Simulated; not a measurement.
NaTaO₃:
```
CELL_PARAMETERS angstrom
      3.97692     0.00000     0.00000
      0.00000     3.97692     0.00000
      0.00000     0.00000     3.97692
ATOMIC_POSITIONS crystal
  Na 0.00000 0.00000 0.00000
  Ta 0.50000 0.50000 0.50000
  O  0.50000 0.00000 0.50000
  O  0.00000 0.50000 0.50000
  O  0.50000 0.50000 0.00000
```

Relaxed with PBE.

### Question
Which orbitals make up the states near the band edges in PBE in a plane-wave PAW code?

### Answer
Top 1 eV of the valence band: O 2p 98 %. Bottom 1 eV of the conduction band: Ta 5d 89 %, O 2p 10 %. Projections are on Löwdin-orthogonalised atomic valence shells; empty p or d shells of many metals are not among them.

### Question
Tabulate the density of states.

### Answer
States/eV per cell of 5 atoms, in 0.25 eV bins, energy from the valence-band maximum.

```tsv
E (eV)	total	O 2p	Ta 5d	Na 3s
-5.57	0.00	0.00	0.00	0.00
-5.32	4.11	2.80	0.96	0.00
-5.07	2.06	1.42	0.48	0.00
-4.82	1.84	1.30	0.39	0.01
-4.57	2.48	1.67	0.68	0.03
-4.32	2.80	1.92	0.75	0.03
-4.07	3.73	2.65	0.87	0.04
-3.82	3.10	2.22	0.72	0.04
-3.57	3.05	2.23	0.69	0.04
-3.32	3.38	2.55	0.69	0.03
-3.07	4.32	3.33	0.82	0.02
-2.82	5.29	4.20	0.93	0.01
-2.57	2.72	2.23	0.38	0.01
-2.32	2.44	2.06	0.26	0.02
-2.07	2.06	1.75	0.20	0.03
-1.82	3.27	2.88	0.20	0.07
-1.57	2.82	2.58	0.12	0.04
-1.32	4.56	4.22	0.19	0.04
-1.07	5.82	5.52	0.15	0.02
-0.82	4.96	4.80	0.07	0.01
-0.57	2.83	2.78	0.02	0.01
-0.32	2.60	2.57	0.01	0.00
-0.07	1.76	1.75	0.00	0.00
0.18	0.00	0.00	0.00	0.00
0.43	0.00	0.00	0.00	0.00
0.68	0.00	0.00	0.00	0.00
0.93	0.00	0.00	0.00	0.00
1.18	0.00	0.00	0.00	0.00
1.43	0.00	0.00	0.00	0.00
1.68	0.00	0.00	0.00	0.00
1.93	0.00	0.00	0.00	0.00
2.18	0.00	0.00	0.00	0.00
2.43	0.21	0.01	0.21	0.00
2.68	0.77	0.05	0.72	0.00
2.93	0.73	0.07	0.64	0.00
3.18	0.91	0.12	0.76	0.00
3.43	1.02	0.17	0.82	0.01
3.68	1.08	0.20	0.85	0.01
3.93	1.25	0.26	0.94	0.02
4.18	1.49	0.33	1.09	0.02
4.43	1.64	0.39	1.16	0.03
4.68	2.06	0.53	1.42	0.04
4.93	2.88	0.76	1.90	0.09
5.18	3.54	0.96	2.27	0.15
5.43	2.13	0.55	1.25	0.16
5.68	1.75	0.45	0.96	0.17
5.93	1.51	0.39	0.77	0.19
6.18	1.42	0.37	0.68	0.20
6.43	1.00	0.24	0.41	0.20
6.68	0.43	0.05	0.03	0.22
6.93	0.66	0.06	0.17	0.24
7.18	1.17	0.08	0.49	0.27
```

Space group Pm-3m (cubic perovskite). The first step of the workflow began from a Materials Project structure, measured or hypothetical; the Crystallography Open Database files this formula in space group No. 221, but the cells were not matched. Its standing as an ambient phase is unchecked. Symmetry was held in the PBE relaxation; whether a distortion lowers the energy is not shown. The run is not spin-polarised. Spin–orbit coupling is left out wherever it is not named.

Potentials: the later of the program's two PAW sets.
